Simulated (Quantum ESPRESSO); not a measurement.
```xyz
10
Lattice="2.2882 1.3211 4.7379 -2.2882 1.3211 4.7379 0.0000 -2.6422 4.7379" Properties=species:S:1:pos:R:3 pbc="T T T"
Ga     0.0000     0.0000     7.1069
Ga     0.0000     0.0000     0.0000
B      0.0000     0.0000     3.5534
B      0.0000     0.0000    10.6603
O      0.9102     1.3211     8.2914
O     -0.9102    -1.3211     5.9224
O     -1.5992     0.1277     8.2914
O      1.5992    -0.1277     5.9224
O      0.6890    -1.4488     8.2914
O     -0.6890     1.4488     5.9224
```
The geometry is a computed Materials Project entry, not a measured one. It is GaBO3 in R-3c; whether this form has been observed was not checked. Stability against distortions was not tested.

A lattice sum over point charges, one formal value an element (Ga +3, B +3, O -2), with no Sternheimer factor, costs far less than a self-consistent run. Taken along the main axis of each site's self-consistent tensor, it gives:

```json
[
 {"site": "Ga (atoms 1, 2)", "V along that axis, point charges (a.u.)": "-0.019"},
 {"site": "B (atoms 3, 4)", "V along that axis, point charges (a.u.)": "0.284"},
 {"site": "O (atoms 5, 6, 7, 8, 9, 10)", "V along that axis, point charges (a.u.)": "-0.219"}
]
```

**Question.** How do the values of the PAW reconstruction of the field gradient on a scalar-relativistic PBE ground state (a modified build of Quantum ESPRESSO, JTH datasets) compare?

**Answer.** 
```tsv
site	Vzz, PAW (a.u.)	PAW over point charges
Ga	-0.141	7.5
B	0.349	1.2
O	-0.954	4.4
```
  Cores are frozen. Against all-electron runs on small test molecules, this scheme's |Vzz| missed by −8 % on Ga, +19 % on B, −2 to +6 % on O.
